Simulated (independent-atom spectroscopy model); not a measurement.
ZnP₂: photoelectron survey

Material: ZnP₂, density 3.598 g/cm³ (from a DFT-relaxed cell). Simulated survey. Each area is atoms × Dirac-Hartree-Slater cross section × dipole angular factor (unpolarised light) × TPP-2M mean free path, with flat transmission and tabulated elemental binding energies, so there are no chemical shifts. The TPP-2M gap parameter is set to 0, which shortens the paths if the solid is an insulator. The tabulated P 2p energy lies about 5 eV above that of elemental phosphorus, near the values of phosphates. At this photon energy non-dipole terms are ignored and TPP-2M is extrapolated. Listed are full shells bound by more than 14 eV, with kinetic energy above 150 eV and area above 1 % of the strongest (a doublet is listed only if both partners pass the cuts on binding and kinetic energy, and then whole if its stronger partner passes 1 %); Auger lines and the 2s levels of N, O and F are left out, and shallow levels are bands in real solids.

Conditions: photon energy 5414.7 eV, 90° between source and analyser.

Peaks as binding energy (eV) (assignment, relative intensity): 88.6 (Zn 3p3/2, 4.3), 91.4 (Zn 3p1/2, 2.3), 135.3 (P 2p3/2, 1.3), 136.2 (P 2p1/2, 0.69), 139.8 (Zn 3s, 6.8), 189.3 (P 2s, 9.2), 1021.8 (Zn 2p3/2, 30.1), 1044.9 (Zn 2p1/2, 16.1), 1196.2 (Zn 2s, 38.3), 2145.5 (P 1s, 100.0).

Q: How do the shares of the listed intensity compare with the atomic fractions?

A: P: 53.2 % of the intensity, 66.7 % of the atoms; Zn: 46.8 % of the intensity, 33.3 % of the atoms. Subshell cross sections and mean free paths differ from peak to peak.
